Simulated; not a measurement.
Input:

Cr2SiC:
```yaml
crystal:
  lattice:
    - [2.83492, 0.00000, 0.00000]
    - [-1.41746, 2.45511, 0.00000]
    - [0.00000, 0.00000, 11.82584]
  atoms:
    - { symbol: Cr, position: [0.66667, 0.33333, 0.91030] }
    - { symbol: Cr, position: [0.33333, 0.66667, 0.08970] }
    - { symbol: Cr, position: [0.33333, 0.66667, 0.41030] }
    - { symbol: Cr, position: [0.66667, 0.33333, 0.58970] }
    - { symbol: Si, position: [0.66667, 0.33333, 0.25000] }
    - { symbol: Si, position: [0.33333, 0.66667, 0.75000] }
    - { symbol: C, position: [0.00000, 0.00000, 0.00000] }
    - { symbol: C, position: [0.00000, 0.00000, 0.50000] }
```

This is the PBEsol-relaxed structure. The run started spin-polarised and ended ferromagnetic. x, y and z are the axes in which the lattice vectors are written.

Q: All from plane-wave PAW PBEsol, unless another level is named. Estimate the Poisson's ratio.

A: 0.31.

Q: Give the elastic constants (relaxed ions, GPa).

A: C11 = 342, C12 = 145, C13 = 177, C33 = 434, C44 = 96.9.

Space group P6_3/mmc. The workflow started from a Materials Project entry (that database holds measured and hypothetical structures alike); the Crystallography Open Database copy checked does not list it. Whether it is the stable phase at ambient conditions was not checked. The cell was relaxed with PBEsol under the symmetry of its start; whether a distortion lowers the energy is not shown. Spin order of the final state: ferromagnetic, the only order run, not a proven ground state. As this level gives no gap, shear constants depend on the k-mesh and smearing (Fermi–Dirac, 0.1 eV here).

Potentials: the later of the program's two PAW sets.
